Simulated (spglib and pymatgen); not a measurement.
Film: SrAg5, P6/mmm (No. 191), a = b = 5.7105 Å, c = 4.6049 Å, α = β = 90.00°, γ = 120.00°.

Substrate: MgO, Fm-3m (No. 225), a = b = c = 4.1940 Å, α = β = γ = 90.00°; face (001).

Q: How well do low-index faces of SrAg5 match MgO (001)? Give a small common cell within about 3 % in length and 1 % in angle.

A: Several could match; the one computed here: lattice matching after Zur and McGill, cells up to 250 Å², about 3 % in length and 1 % in angle, strain as put on the film; geometry alone, chemistry at the interface ignored.

```tsv
film face	film meshes	substrate meshes	area (Å²)	side 1 (Å)	side 2 (Å)	angle (°)	strain 1 (%)	strain 2 (%)
(001)	none	–	–	–	–	–	–	–
(100)	8	24	211.1	14.83	14.83	73.7	+1.1	-0.8
(110)	4	20	175.9	10.69	16.78	78.7	-2.0	-1.3
(101)	5	21	184.7	10.69	17.29	87.3	-2.0	-2.3
```

MgO: Structure: Materials Project mp-1265, relaxed with DFT.

The structure is the DFT-relaxed one (GGA, GGA+U or r2SCAN) of Materials Project entry mp-2410. (spglib and pymatgen; tolerance 0.01 Å.)
